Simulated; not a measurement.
CeO2 (fluorite), relaxed with PBEsol (plane waves, PAW): a = b = c = 5.3986 Å, α = β = γ = 90.00°.

| Item | Value |
|---|---|
| gap (eV) | 1.96 |
| ΔH_f (eV/atom) | -3.45 |
| B₀ by P(V) fit (GPa) | 191 |
| K_Hill (GPa) | 192 |
| G_Hill (GPa) | 79.8 |
| ε∞ | 7.84 |
| ε0 | 28.6 |
| highest Γ mode, no LO–TO term (cm⁻¹) | 433 |
| electron conductivity mass (mₑ) | 3.1 |
| Θ_D (K) | 468 |

The same phase is relaxed and computed with LDA in the same code. What are the cell and these values now?

a = b = c = 5.359 Å, α = β = γ = 90.00°.

- gap (eV): 1.98
- ΔH_f (eV/atom): -3.57
- B₀ by P(V) fit (GPa): 205
- K_Hill (GPa): 205
- G_Hill (GPa): 87.1
- ε∞: 7.81
- ε0: 26.9
- highest Γ mode, no LO–TO term (cm⁻¹): 445
- electron conductivity mass (mₑ): 3.0
- Θ_D (K): 487

The 4f shell of Ce is in the valence; in CeO2 it is formally empty, so the crystal is a non-magnetic insulator. All cells were relaxed under the symmetry of their starts (and spin orders); stability against distortions was not tested throughout. Named crystals with no word on spin ran without spin polarisation. No Hubbard U is applied. Scalar-relativistic: spin–orbit coupling is off unless named, which matters more the heavier the elements.

Potentials: the earlier of the program's two PAW sets. The files were generated under PBE; for other functionals the program regenerates the frozen cores, and for LDA and PBEsol the local potential too.

The program is a plane-wave DFT code.

Formation energies count from the lowest solids of the elements computed at the same level, not from gases.
